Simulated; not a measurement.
CsCdF3 (cubic perovskite, space group No. 221) at seven volumes, the unnamed program at the PBEsol level (PAW), scaled uniformly. One row is withheld.

```json
[
 {"V (Å³/atom)": "16.163", "P (GPa)": "?", "gap on the k-mesh (eV)": "?"},
 {"V (Å³/atom)": "16.696", "P (GPa)": "4.51", "gap on the k-mesh (eV)": "3.34"},
 {"V (Å³/atom)": "17.229", "P (GPa)": "2.05", "gap on the k-mesh (eV)": "3.28"},
 {"V (Å³/atom)": "17.762", "P (GPa)": "0.00", "gap on the k-mesh (eV)": "3.23"},
 {"V (Å³/atom)": "18.295", "P (GPa)": "-1.71", "gap on the k-mesh (eV)": "3.17"},
 {"V (Å³/atom)": "18.828", "P (GPa)": "-3.14", "gap on the k-mesh (eV)": "3.12"},
 {"V (Å³/atom)": "19.361", "P (GPa)": "-4.33", "gap on the k-mesh (eV)": "3.06"}
]
```

Fit the shown pressures and predict the withheld one.

P = (3/2)B₀(x^(7/2) − x^(5/2))[1 + (3/4)(B′ − 4)(x − 1)] with x = (V₀/V)^(2/3). Least squares on the six rows gives V₀ = 17.762 Å³/atom, B₀ = 62.4 GPa, B′ = 5.02. At V = 16.163, x = 1.0649 and P = 7.46 GPa. The run itself gave 7.45 GPa.

Do the same for the gap.

A parabola in y = ln(V/V₀) gives E_g = 3.23 + (-1.8)y + (-1)y² eV; at y = -0.0943 that is 3.39 eV. The run gave 3.40 eV.

Space group Pm-3m (cubic perovskite). The workflow started from a Materials Project entry (that database holds measured and hypothetical structures alike); the Crystallography Open Database copy checked does not list it. Its standing as an ambient phase is unchecked. The cell was relaxed with PBEsol under the symmetry of its start; its stability against distortions is not shown here. Spin–orbit coupling is left out wherever it is not named.

Potentials: the later of the program's two PAW sets.
